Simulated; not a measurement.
WS2 in space group Pa-3 (No. 205; W on 4a, S on 8c) at seven volumes, PBE in a plane-wave PAW code, atoms relaxed at each in a fixed cubic cell. One row is withheld.

```
V (Å³/atom)  P (GPa)
-----------  -------
15.896         15.85
16.420          9.82
16.944          4.48
17.468          0.00
17.992         -3.66
18.516             ?
19.040         -9.07
```

**Question.** Fit the shown pressures and predict the withheld one.

**Answer.** P = (3/2)B₀(x^(7/2) − x^(5/2))[1 + (3/4)(B′ − 4)(x − 1)] with x = (V₀/V)^(2/3). Least squares on the six rows gives V₀ = 17.478 Å³/atom, B₀ = 132 GPa, B′ = 5.04. At V = 18.516, x = 0.9623 and P = -6.59 GPa. The run itself gave -6.82 GPa. The moment on each W grows along the series from 0.94 to 1.74 μB, with the largest step to the last volume, so one smooth curve need not fit every row closely.

The start of the workflow was typed in or built on a structure type; neither database checked (COD, Materials Project) lists it. It is not the phase usual at ambient conditions (space group No. 194). The PBE relaxation kept the symmetry of its start; whether a distortion lowers the energy is not shown. Magnetic state: ferromagnetic, chosen from 2 collinear starts compared on coarse meshes (ties went to the first, and starts can fall back to one state), not a proven ground state. No Hubbard U is applied. Spin–orbit coupling is left out wherever it is not named.

Potentials: the earlier of the program's two PAW sets.
